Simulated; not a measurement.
Crystals of one space group, with the same sites and like axis ratios (R-3m), relaxed and computed with an electronic-structure code at the PBE level (PAW).

| crystal | a (Å) | V (Å³/atom) | ΔH_f (eV/atom) |
|---|---|---|---|
| NiIrN2 | 3.037 | 11.52 | 0.71 |
| IrRhN2 | 2.929 | 11.63 | 0.71 |
| IrPdN2 | 3.060 | 12.29 | 0.68 |
| IrPtN2 | 2.985 | 11.99 | 0.63 |

Typed or built starts, not in the databases checked: NiIrN2, R-3m (Ir on 3b, Ni on 3a, N on 6c); IrRhN2, R-3m (Ir on 3b, Rh on 3a, N on 6c); IrPdN2, R-3m (Ir on 3b, Pd on 3a, N on 6c); IrPtN2, R-3m (Ir on 3b, Pt on 3a, N on 6c). Began spin-polarised and lost the moments: NiIrN2, R-3m (Ir on 3b, Ni on 3a, N on 6c); IrRhN2, R-3m (Ir on 3b, Rh on 3a, N on 6c); IrPdN2, R-3m (Ir on 3b, Pd on 3a, N on 6c); IrPtN2, R-3m (Ir on 3b, Pt on 3a, N on 6c). All cells were relaxed under the symmetry of their starts (and spin orders); stability against distortions was not tested throughout. Scalar-relativistic: spin–orbit coupling is off unless named, which matters more the heavier the elements.

Potentials: the earlier of the program's two PAW sets.

Formation energies count from the lowest solids of the elements computed at the same level, not from gases.
